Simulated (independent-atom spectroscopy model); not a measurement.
Simulated: angle-resolved photoelectron peak ratio of a uniform film on a substrate, with effective attenuation lengths from TPP-2M inelastic mean free paths (nominal band gaps) corrected for elastic scattering by the single-scattering albedo, Dirac-Hartree-Slater cross sections, magic-angle geometry in the dipole approximation. Angles are from the surface normal. Film Hf (11.79 g/cm³) on Al₂O₃ (3.95 g/cm³), photon energy 9251.7 eV, peaks Hf 3p3/2 (film) and Al 1s (substrate).

Attenuation lengths: 8.83 nm for the film peak in the film, 9.45 nm for the substrate peak in the film and 12.7 nm in the substrate.

Question: The model is R = R∞·[1 − exp(−d/(L_f cos θ))]/exp(−d/(L_s cos θ)), with L_f and L_s the lengths of the film and substrate peaks in the film, and R∞ = 3.514 the ratio of the two bulk signals. How thick is the film?

| emission angle (°) | film/substrate ratio |
| --- | --- |
| 0 | 26.2 |
| 10 | 27.1 |
| 20 | 30.4 |
| 30 | 37.5 |
| 40 | 52.8 |
| 45 | 67.3 |
| 50 | 91.9 |
| 55 | 138 |

Answer: d = 20 nm. At normal emission 1 − exp(−d/L_f) = 0.896 and exp(−d/L_s) = 0.120, which gives R ≈ 26.2.
